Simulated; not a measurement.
BaTiO₃:
```cif
data_BaO3Ti
_chemical_formula_sum 'Ba1 Ti1 O3'
_space_group_name_H-M_alt 'P 1'
_space_group_IT_number 1
_cell_length_a 3.98939
_cell_length_b 3.98939
_cell_length_c 3.98939
_cell_angle_alpha 89.866
_cell_angle_beta 89.866
_cell_angle_gamma 89.866
loop_
_space_group_symop_operation_xyz
  'x, y, z'
loop_
_atom_site_label
_atom_site_type_symbol
_atom_site_fract_x
_atom_site_fract_y
_atom_site_fract_z
_atom_site_occupancy
Ba1 Ba 0.00045 0.00045 0.00045 1
Ti1 Ti 0.51149 0.51149 0.51149 1
O1 O 0.48847 0.98221 0.48847 1
O2 O 0.48847 0.48847 0.98221 1
O3 O 0.98221 0.48847 0.48847 1
```

Relaxed with PBEsol. DFT-PBEsol with PAW potentials gives a gap of 2.32 eV.

Q: What gap does HSE06 give on the same cell (PAW)?

A: 3.81 eV, 1.49 eV more. The hybrid was solved on a coarser mesh and at special points; the gap given is the minimum over both.

Cost on shared cores: the PBEsol run (SCF on a 7×7×7 mesh, then bands and DOS) about 70 core-seconds (a rough figure), the HSE06 run (SCF on 4×4×4, then a few points) about 60 core-seconds (a rough figure); the tasks are unlike.

Space group R3m. This is a known low-temperature phase of the composition, computed here at zero pressure and temperature. The PBEsol relaxation kept the symmetry of its start; its stability against distortions is not shown here. The run is not spin-polarised. Scalar-relativistic: spin–orbit coupling is off unless named, which matters more the heavier the elements.

Potentials: the earlier of the program's two PAW sets. The files were generated under PBE; for other functionals the program regenerates the frozen cores, and for LDA and PBEsol the local potential too.
